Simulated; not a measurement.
Space group Fm-3m (No. 225); a = b = c = 8.8502 Å, α = β = γ = 90.00°

| atom | site | symmetry | x | y | z |
|---|---|---|---|---|---|
| Li | 24e | 4m.m | 0.0000 | 0.0000 | 0.2756 |
| I | 8c | -43m | 0.2500 | 0.2500 | 0.2500 |
| S | 4a | m-3m | 0.0000 | 0.0000 | 0.0000 |
| O | 4b | m-3m | 0.5000 | 0.5000 | 0.5000 |

Task: Do the factor-group analysis of the Γ-point phonons.

Result: Point group m-3m, 10 atoms in the primitive cell, 30 modes. Γ = A1g + Eg + T1g + 2T2g + 5T1u + T2u. Acoustic: T1u. IR active: 4T1u. Raman active: A1g + Eg + 2T2g. Silent: T1g + T2u. (Labels as in phonopy's character tables, standard setting.)

Cell and atoms are relaxed ones (PBE, not spin-polarised, no dispersion term). The cell is a decorated prototype, which may or may not be a known phase. Analysis: spglib and pymatgen, 0.01 Å.
